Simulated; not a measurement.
CsCl (rock salt, Fm-3m), r²SCAN in a plane-wave PAW code: ε∞ = 2.32, cell volume 85.98 Å³. Infrared-active transverse modes:

```tsv
ω_TO (cm⁻¹)	oscillator strength S_xx (e²/amu)
100.4	0.05409
```

Question: Compute the static dielectric constant.

Answer: Each mode adds (4.921e7/V) S/ω²: 3.07. So ε0 = 5.39.

Question: What LO frequency does the Lyddane–Sachs–Teller relation give?

Answer: ω_LO = ω_TO √(ε0/ε∞) = 153 cm⁻¹.

The workflow started from a Materials Project entry (that database holds measured and hypothetical structures alike); the Crystallography Open Database files this formula in space group No. 225, but the cells were not matched. It is not the phase usual at ambient conditions (space group No. 221). Symmetry was held in the r²SCAN relaxation; whether a distortion lowers the energy is not shown. Scalar-relativistic: spin–orbit coupling is off unless named, which matters more the heavier the elements.

Potentials: the earlier of the program's two PAW sets.
